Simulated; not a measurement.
**From formation energies to a reaction energy: ZnCd2Se2S**

All numbers below come from an electronic-structure code, DFT PBE, scalar-relativistic, plane waves, PAW. Settings: cutoff 420 eV, Γ-centred meshes spaced at most about 0.3 Å⁻¹, and about 0.25 Å⁻¹ or finer for metals (2π included), Gaussian smearing. No spin polarisation.

The zero of energy is the elements' standard structures at the same level; no fitted shifts are applied.

These are static total energies at zero pressure. The reference forms of S and Se are held partly by dispersion forces, which this level lacks.

A trial structure of ZnCd2Se2S (reached from: random cell; relaxed: space group P-3m1 (No. 164), a = 4.010 Å, c = 10.939 Å) has a formation energy of -0.173 eV/atom. At its composition the lowest mixture among the elements and 20 reference phases computed alike (others may be missing) consists of these:

| phase | source | ΔE_f (eV/atom) |
| --- | --- | --- |
| CdSe (F-43m) | Materials Project | -0.633 |
| ZnS (F-43m) | COD | -0.822 |

Question: Write the balanced decomposition and find its energy per atom, per formula unit and per mole of formula units.

Answer: Balancing Zn, Cd, Se and S gives ZnCd2Se2S → 2 CdSe + ZnS. The left side holds 6 atoms, and the products take 4/6 (CdSe) and 2/6 (ZnS) of them. The mixture therefore lies at 4/6 × (-0.633) + 2/6 × (-0.822) = -0.696 eV/atom. The reaction energy is -0.696 − (-0.173) = -0.523 eV/atom. Times 6 atoms that is -3.138 eV per ZnCd2Se2S, and times 96.485 it is -303 kJ per mole of ZnCd2Se2S. Decomposition is downhill, so the trial structure is unstable against this mixture.
